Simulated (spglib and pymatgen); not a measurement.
# Te$_{2}$Mo in P-3m1

```cif
data_Mo2Te4
_chemical_formula_sum 'Te4 Mo2'
_space_group_name_H-M_alt 'P-3m1'
_space_group_IT_number 164
_space_group_name_Hall '-P 3 2"'
_cell_length_a 3.56039
_cell_length_b 3.56039
_cell_length_c 24.81126
_cell_angle_alpha 90.000
_cell_angle_beta 90.000
_cell_angle_gamma 120.000
loop_
_atom_site_label
_atom_site_type_symbol
_atom_site_symmetry_multiplicity
_atom_site_Wyckoff_symbol
_atom_site_fract_x
_atom_site_fract_y
_atom_site_fract_z
_atom_site_occupancy
Te1 Te 2 d 0.33333 0.66667 0.07937 1
Te2 Te 2 d 0.33333 0.66667 0.22364 1
Mo1 Mo 2 d 0.66667 0.33333 0.15154 1
```

Q: Describe the stacking of atomic layers parallel to (110) and the surface mesh of an ideal cut.

A: Surface mesh 6.167 Å × 24.811 Å, angle 90.0°, area 153.01 Å². The stacking repeats (up to a lateral shift) every 1.780 Å. Layers (atoms within 0.1 Å grouped), per mesh:

| layer | height (Å) | atoms | gap to next (Å) |
|---|---|---|---|
| 1 | 0.00 | Mo2 Te4 | 1.78 |

Coordinates from mp-1023938 of the Materials Project (computed, not measured). Analysis: spglib and pymatgen, 0.01 Å.
